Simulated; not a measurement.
**RbAcTe2 (NaFeO2-type structure)**

Level of theory: DFT, PBE, scalar-relativistic, no spin polarisation; plane waves to 600 eV with PAW datasets, 6×6×6 k-mesh, Gaussian smearing of 0.05 eV; PAW files: the program's generated set soft_2.

```yaml
crystal:
  lattice:
    - [2.44242, 1.41013, 8.59519]
    - [-2.44242, 1.41013, 8.59519]
    - [0.00000, -2.82026, 8.59519]
  atoms:
    - { symbol: Rb, position: [0.50000, 0.50000, 0.50000] }
    - { symbol: Ac, position: [0.00000, 0.00000, 0.00000] }
    - { symbol: Te, position: [0.26249, 0.26249, 0.26249] }
    - { symbol: Te, position: [0.73751, 0.73751, 0.73751] }
```

The start was a prototype's sites filled with these elements, not a measured cell.

The cell is relaxed to zero pressure at this level.

The cell has space group R-3m (read at 0.01 Å). In it the stress is -0.01, -0.01, -0.04, 0.00, 0.00, 0.00 GPa and the largest force component 0.006 eV/Å. Each change below starts from this cell, without further relaxation. Stress is in GPa, positive in compression, in the order xx, yy, zz, yz, xz, xy; energies are counted from the cell above.

Task: What happens when atom 4 (Te) is moved by 0.08 Å along y?

Result: The energy changes by 8.3 meV per cell, and the force on it along the shift is -0.212 eV/Å (−F/u = 2.65 eV/Å²). Stress: -0.13, 0.17, 0.00, -0.31, 0.00, 0.00. The gap on the mesh goes from 1.92 eV to 1.90 eV.
```
atom  Fx (eV/Å)      Fy      Fz
 Rb1      0.000   0.029   0.003
 Ac2      0.000   0.131  -0.017
 Te3      0.000   0.051   0.006
 Te4      0.000  -0.212   0.009
```

Task: One atom was moved along a Cartesian axis, and these forces appeared. Which atom, and about how far?
| atom | Fx (eV/Å) | Fy | Fz |
| --- | --- | --- | --- |
| Rb1 | 0.000 | -0.171 | 0.005 |
| Ac2 | 0.000 | 0.012 | 0.000 |
| Te3 | 0.000 | 0.065 | 0.023 |
| Te4 | 0.000 | 0.094 | -0.029 |

Result: Atom 1 (Rb) is moved by 0.20 Å along y; the energy changes by 17.0 meV per cell.

Task: What stress follows from an engineering strain of 2 % in yy, atoms carried along?

Result: -0.34, -1.00, -0.42, 0.15, 0.00, 0.00 GPa; the energy changes by 11.3 meV per cell.
```
atom  Fx (eV/Å)      Fy      Fz
 Rb1      0.000   0.000   0.000
 Ac2      0.000   0.000   0.000
 Te3      0.000  -0.032   0.082
 Te4      0.000   0.032  -0.082
```
The change of the stress over the strain gives a clamped-atom stiffness of about 50 GPa for this component, a secant value that lies under the elastic constant in tension and over it in compression, by several per cent for each per cent of strain.
In a harmonic crystal the energy would rise by V(½Cε² − σ₀ε), with σ₀ the stress of the unstrained cell, = 11.1 meV, which matches.

Task: A single strain component, atoms carried along, gave the stress -0.40, -0.40, -0.83, 0.00, 0.00, 0.00. Which component, and about how large?

Result: An engineering strain of 2 % in zz; the energy changes by 9.7 meV per cell.

Task: All atoms and the cell are disturbed at random:
```xyz
4
Lattice="2.3716 1.4272 8.6405 -2.5184 1.4087 8.6852 -0.0893 -2.8383 8.6632" Properties=species:S:1:pos:R:3 pbc="T T T"
Rb   -0.1791   -0.0062   12.9418
Ac   -0.0589    0.0111    0.0501
Te    0.0044   -0.0938    6.8108
Te   -0.1205    0.0853   19.1806
```
Give the energy change, the stress and the forces.

Result: 65.9 meV per cell; stress -0.48, -0.20, -0.37, -0.47, 0.28, -0.03 GPa. The gap on the mesh goes from 1.92 eV to 1.86 eV.
```tsv
atom	Fx (eV/Å)	Fy	Fz
Rb1	0.116	0.020	0.160
Ac2	0.234	0.013	-0.349
Te3	-0.195	0.227	0.187
Te4	-0.155	-0.259	0.002
```

Task: All atoms and the cell are disturbed at random:
```
CELL_PARAMETERS angstrom
2.43163 1.40142 8.59165
-2.43369 1.46413 8.58195
0.05328 -2.73749 8.56579
ATOMIC_POSITIONS crystal
Rb 0.47718 0.48576 0.56184
Ac 0.06656 0.97209 0.95504
Te 0.24903 0.25118 0.26741
Te 0.70723 0.79098 0.71571
```
Give the energy change, the stress and the forces.

Result: 428.4 meV per cell; stress 0.82, 1.77, 1.52, -0.58, 1.43, 1.03 GPa. The gap on the mesh goes from 1.92 eV to 1.97 eV.
| atom | Fx (eV/Å) | Fy | Fz |
| --- | --- | --- | --- |
| Rb1 | -0.059 | 0.360 | -0.615 |
| Ac2 | -0.996 | -0.880 | -0.201 |
| Te3 | 0.032 | 0.191 | 0.492 |
| Te4 | 1.023 | 0.329 | 0.324 |

Kohn–Sham gaps of semilocal functionals lie under measured ones, often by a third or more. Scalar-relativistic only: spin–orbit splittings of the heavy atoms' levels are missing.

Run times: 7 timed runs behind this (PBE single point; inputs of 4 atoms) needed 12 to 58 s of wall time each (median 30 s), on 2 threads (processor not recorded). The program was a development build.
